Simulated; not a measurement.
Mn2B:
```yaml
crystal:
  lattice:
    - [-2.50537, 2.50537, 2.03060]
    - [2.50537, -2.50537, 2.03060]
    - [2.50537, 2.50537, -2.03060]
  atoms:
    - { symbol: Mn, position: [0.84146, 0.65854, 0.50000] }
    - { symbol: Mn, position: [0.15854, 0.34146, 0.50000] }
    - { symbol: Mn, position: [0.65854, 0.15854, 0.81707] }
    - { symbol: Mn, position: [0.34146, 0.84146, 0.18293] }
    - { symbol: B, position: [0.25000, 0.25000, 0.00000] }
    - { symbol: B, position: [0.75000, 0.75000, 0.00000] }
```

Relaxed with PBEsol. Special points in fractions of this cell's reciprocal vectors: Γ (0.000, 0.000, 0.000); X (0.000, 0.000, 0.500); M (-0.500, 0.500, 0.500); Z (0.414, 0.414, -0.414); Z0 (-0.414, 0.586, 0.414); P (0.250, 0.250, 0.250); N (0.000, 0.500, 0.000).

Question: List the band energies nearest the Fermi level at these points for plane-wave PAW PBEsol.

Answer: In eV from the Fermi level; about four levels below and three above (degenerate sets whole), none deeper than 8.9 eV; points with the same levels are listed once.

| k | below | above |
|---|---|---|
| Γ | -1.11 -0.83 -0.67 -0.67 | 0.19 0.44 0.44 |
| X | -1.11 -0.49 -0.35 -0.04 | 0.69 0.85 1.29 |
| M | -1.10 -1.09 -0.47 -0.47 | 0.59 1.13 1.13 1.13 |
| Z | -1.00 -0.80 -0.80 -0.53 | 0.21 1.01 1.21 1.21 |
| P | -2.11 -2.11 -0.34 -0.34 | 0.07 0.07 0.51 0.51 |
| N | -1.83 -1.83 -0.67 -0.67 | 0.28 0.28 0.54 0.54 |

Space group I4/mcm. The workflow started from a Materials Project entry (that database holds measured and hypothetical structures alike); the Crystallography Open Database files this formula in space group No. 140, but the cells were not matched. Whether it is the stable phase at ambient conditions was not checked. The PBEsol relaxation kept the symmetry of its start; its stability against distortions is not shown here. The workflow began spin-polarised and lost its moments.

Potentials: the later of the program's two PAW sets.
